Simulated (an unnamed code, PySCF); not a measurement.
## What different calculations give for HOSi (SMILES O=[SiH], multiplicity 2)

**Molecular properties.** Dipole moment: 3.57 D (CAM-B3LYP/def2-TZVPD, PySCF) [1]. Dipole moment: 3.78 D (M06-2X/def2-TZVPD, PySCF) [1]. Dipole moment: 3.09 D (PBE/def2-TZVPD, PySCF) [1]. Dipole moment: 3.24 D (r2SCAN/def2-TZVPD, PySCF) [1]. Mean static polarisability: 34.0 bohr³ (CAM-B3LYP/def2-TZVPD, PySCF) [1]. Mean static polarisability: 34.0 bohr³ (M06-2X/def2-TZVPD, PySCF) [1]. Mean static polarisability: 35.3 bohr³ (PBE/def2-TZVPD, PySCF) [1]. Mean static polarisability: 34.4 bohr³ (r2SCAN/def2-TZVPD, PySCF) [1]. Atomisation energy: 217.0 kcal/mol (CCSD(T)/CBS(cc-pV(Q+d)Z,cc-pV(5+d)Z) + [CCSDT(Q) - CCSD(T)]/cc-pV(T+d)Z + [CCSDTQ - CCSDT(Q)]/cc-pV(D+d)Z + core + X2C, the unnamed code) [2].

[1] gas phase, geometry PBE-D3(BJ)/def2-TZVPD. [2] electronic, to ground-state atoms. No spin-orbit coupling.

Each value carries the errors of the level beside it; levels differ from row to row.
